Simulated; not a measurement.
**ScAl3 and its competing phases**

All numbers below come from DFT PBE, scalar-relativistic, plane waves, PAW. All cells share a 420 eV cutoff and Γ-centred k meshes spaced at most about 0.3 Å⁻¹ (about 0.25 or finer for metals, 2π included). No spin polarisation.

Formation energies are uncorrected and refer to the elements' standard structures at the same level.

All energies are static (0 K, no zero-point motion).

The competitors are the elements and 5 reference phases of this chemical system (from databases or known types: Sc2Al, Sc3Al, ScAl, ScAl2, ScAl3), relaxed at the same level; other known phases may be missing.

The candidate was reached from: LiCd3 type (P6_3/mmc).

```yaml
crystal:
  lattice:
    - [5.86782, 0.00000, 0.00000]
    - [-2.93391, 5.08168, 0.00000]
    - [0.00000, 0.00000, 4.68615]
  atoms:
    - { symbol: Sc, position: [0.66667, 0.33333, 0.25000] }
    - { symbol: Sc, position: [0.33333, 0.66667, 0.75000] }
    - { symbol: Al, position: [0.84159, 0.15841, 0.75000] }
    - { symbol: Al, position: [0.31682, 0.15841, 0.75000] }
    - { symbol: Al, position: [0.84159, 0.68318, 0.75000] }
    - { symbol: Al, position: [0.15841, 0.84159, 0.25000] }
    - { symbol: Al, position: [0.68318, 0.84159, 0.25000] }
    - { symbol: Al, position: [0.15841, 0.31682, 0.25000] }
```

Task: Where does it stand against these competitors?

Result: Not the lowest form: another structure of the same formula lies lower. Its formation energy is -0.403 eV/atom. The lowest competing phase at this composition is this:

```
phase      space group             source  share of atoms  ΔE_f (eV/atom)
ScAl3  Pm-3m (No. 221)  Materials Project          1.0000          -0.453
```

The candidate lies 50 meV/atom above this phase. The candidate matches no cell in the subsets of the Crystallography Open Database and the Materials Project at hand. Such a margin is small enough for a metastable phase. Checks: no imaginary mode on a 1×1×2 q mesh. It has the Ni3Sn (D0_19) type.
